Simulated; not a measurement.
Mg$_{2}$SeS:
```yaml
crystal:
  lattice:
    - [4.05562, 0.00000, 0.00000]
    - [0.00000, 4.05562, 0.00000]
    - [0.00000, 0.00000, 5.72219]
  atoms:
    - { symbol: Mg, position: [0.50000, 0.00000, 0.73704] }
    - { symbol: Mg, position: [0.00000, 0.50000, 0.26296] }
    - { symbol: Se, position: [0.50000, 0.50000, 0.00000] }
    - { symbol: S, position: [0.00000, 0.00000, 0.50000] }
```

Tensor components refer to the Cartesian frame of this cell.

Question: Give the high-frequency dielectric tensor and the Born effective charge tensors of the independent atoms from DFPT, DFT-LDA with PAW potentials.

Answer: 
ε∞:
```
4.50  0.00  0.00
0.00  4.50  0.00
0.00  0.00  4.51
```
Z* of atom 1 (Mg), rows: field, columns: displacement, in e:
```
1.87  0.00  0.00
0.00  1.88  0.00
0.00  0.00  1.88
```
Z* of atom 3 (Se), rows: field, columns: displacement, in e:
```
-1.77   0.00   0.00
 0.00  -1.77   0.00
 0.00   0.00  -1.84
```
Z* of atom 4 (S), rows: field, columns: displacement, in e:
```
-1.98   0.00   0.00
 0.00  -1.98   0.00
 0.00   0.00  -1.92
```

Space group P-4m2. The workflow started from a Materials Project entry (that database holds measured and hypothetical structures alike); the Crystallography Open Database copy checked does not list it. Its standing as an ambient phase is unchecked. The LDA relaxation kept the symmetry of its start; phonons on a q-mesh show no instability. Scalar-relativistic: spin–orbit coupling is off unless named, which matters more the heavier the elements.

Potentials: the later of the program's two PAW sets.
